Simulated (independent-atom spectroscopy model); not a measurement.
# Ion backscattering of SmAs₂Pd₃

Material: SmAs₂Pd₃, density 9.493 g/cm³ (from a DFT-relaxed cell). Simulated ion backscattering from a thin film (Rutherford cross sections with L'Ecuyer screening, mean atomic weights, no energy loss or resonances); ideal resolution, and atoms about as light as the ion give no peak.

Conditions: 2 MeV ⁴He ions, scattering angle 160°.

```tsv
energy (keV)	assignment	relative intensity	kinematic factor	cross section (b/sr)
1625	As	34.3	0.8126	1.48
1728	Pd	100.0	0.8642	2.88
1804	Sm	60.4	0.9019	5.22
```
